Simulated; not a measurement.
LiFePO4:
```yaml
crystal:
  lattice:
    - [5.98956, 0.00000, 0.00000]
    - [0.00000, 4.67323, 0.00000]
    - [0.00000, 0.00000, 10.27906]
  atoms:
    - { symbol: Li, position: [0.75000, 0.75000, 0.00000] }
    - { symbol: Li, position: [0.75000, 0.25000, 0.50000] }
    - { symbol: Li, position: [0.25000, 0.25000, 0.50000] }
    - { symbol: Li, position: [0.25000, 0.75000, 0.00000] }
    - { symbol: Fe, position: [0.50000, 0.22331, 0.78177] }
    - { symbol: Fe, position: [0.00000, 0.27669, 0.21823] }
    - { symbol: Fe, position: [0.00000, 0.72331, 0.71823] }
    - { symbol: Fe, position: [0.50000, 0.77669, 0.28177] }
    - { symbol: P, position: [0.50000, 0.32971, 0.09472] }
    - { symbol: P, position: [0.00000, 0.17029, 0.90528] }
    - { symbol: P, position: [0.00000, 0.82971, 0.40528] }
    - { symbol: P, position: [0.50000, 0.67029, 0.59472] }
    - { symbol: O, position: [0.50000, 0.00375, 0.09479] }
    - { symbol: O, position: [0.00000, 0.49625, 0.90521] }
    - { symbol: O, position: [0.00000, 0.50375, 0.40521] }
    - { symbol: O, position: [0.50000, 0.99625, 0.59479] }
    - { symbol: O, position: [0.20455, 0.03779, 0.83343] }
    - { symbol: O, position: [0.29545, 0.46221, 0.16657] }
    - { symbol: O, position: [0.29545, 0.53779, 0.66657] }
    - { symbol: O, position: [0.20455, 0.96221, 0.33343] }
    - { symbol: O, position: [0.79545, 0.96221, 0.33343] }
    - { symbol: O, position: [0.70455, 0.53779, 0.66657] }
    - { symbol: O, position: [0.70455, 0.46221, 0.16657] }
    - { symbol: O, position: [0.79545, 0.03779, 0.83343] }
    - { symbol: O, position: [0.00000, 0.04185, 0.04337] }
    - { symbol: O, position: [0.50000, 0.45815, 0.95663] }
    - { symbol: O, position: [0.50000, 0.54185, 0.45663] }
    - { symbol: O, position: [0.00000, 0.95815, 0.54337] }
```
The run is spin-polarised; directions of the spins, atom by atom: 0 0 0 0 ↓ ↑ ↑ ↓ 0 0 0 0 0 0 0 0 0 0 0 0 0 0 0 0 0 0 0 0.

Relaxed with r²SCAN. Independent-particle spectrum: no excitons, no local fields, no scissors shift; 0.1 eV broadening; ε₁ of the summed bands alone.

Problem. Tabulate the dielectric function from the unnamed program at the r²SCAN level (PAW).

Solution. 

```
E (eV)  ε₁ xx  ε₂ xx  ε₁ yy  ε₂ yy  ε₁ zz  ε₂ zz
------  -----  -----  -----  -----  -----  -----
0.0      3.06   0.00   3.05   0.00   3.01   0.00
0.3      3.06   0.00   3.05   0.00   3.02   0.00
0.6      3.07   0.00   3.06   0.00   3.03   0.00
0.9      3.09   0.00   3.08   0.00   3.05   0.00
1.2      3.14   0.00   3.12   0.00   3.13   0.00
1.5      3.09   0.14   3.08   0.17   2.95   0.33
1.8      3.14   0.00   3.09   0.00   3.00   0.00
2.1      3.21   0.01   3.15   0.00   3.08   0.00
2.4      3.30   0.00   3.20   0.00   3.13   0.00
2.7      3.43   0.00   3.28   0.00   3.21   0.00
3.0      3.74   0.00   3.41   0.00   3.35   0.01
3.3      3.90   1.40   3.56   0.22   3.58   0.41
3.6      3.40   0.58   3.79   0.44   3.18   0.23
3.9      3.76   0.82   3.25   0.64   3.42   0.21
4.2      2.79   0.19   3.24   0.21   3.37   0.12
4.5      3.84   0.30   3.43   0.67   3.65   0.46
4.8      2.76   0.90   3.21   0.24   3.40   0.51
5.1      3.48   0.57   3.67   0.23   3.78   0.41
5.4      3.38   1.01   3.89   0.53   3.90   0.51
5.7      3.11   0.87   3.74   0.88   3.79   1.05
6.0      3.14   0.92   3.44   0.92   3.52   1.41
6.3      3.29   0.75   3.80   0.81   3.63   1.03
6.6      3.53   0.93   3.58   1.23   3.43   1.25
6.9      3.54   0.88   3.38   0.83   3.31   0.83
7.2      4.04   1.51   3.93   0.92   4.01   1.22
7.5      3.45   1.34   3.86   1.45   3.92   1.82
7.8      3.54   1.91   3.66   1.56   2.92   2.09
8.1      3.00   1.76   3.60   1.39   3.21   1.38
8.4      3.45   1.98   3.76   1.46   3.68   1.58
8.7      2.55   1.73   3.86   1.60   3.56   1.79
9.0      2.94   1.43   3.89   1.98   3.44   2.35
9.3      3.14   1.56   3.83   1.97   3.24   2.11
9.6      3.27   1.94   4.09   2.57   3.24   2.44
9.9      3.34   2.05   3.82   3.07   3.07   2.55
10.2     3.48   2.83   3.10   3.37   2.87   2.90
10.5     2.52   2.62   2.78   3.05   2.51   2.73
10.8     2.41   2.65   2.60   2.82   2.47   2.60
11.1     2.15   2.64   2.90   2.67   2.44   2.63
11.4     2.12   2.38   3.12   3.28   2.22   3.17
11.7     1.88   2.43   2.41   3.76   1.71   2.80
12.0     1.90   2.24   2.02   3.48   1.61   2.53
```

With all bands, ε∞ without local fields is 3.24 (xx), 3.23 (yy), 3.20 (zz).

Space group Pnma. The workflow started from a Materials Project entry (that database holds measured and hypothetical structures alike); the Crystallography Open Database files this formula in space group No. 62, but the cells were not matched. Its standing as an ambient phase is unchecked. The r²SCAN relaxation kept the symmetry of its start, as lowered by the spin order; its stability against distortions is not shown here. The final state is antiferromagnetic, chosen from 4 collinear starts compared on coarse meshes (ties went to the first, and starts can fall back to one state), not a proven ground state. Other orbital occupations within this spin state were not tried. No Hubbard U is applied.

Potentials: the earlier of the program's two PAW sets. The files were generated under PBE; for other functionals the program regenerates the frozen cores, and for LDA and PBEsol the local potential too.
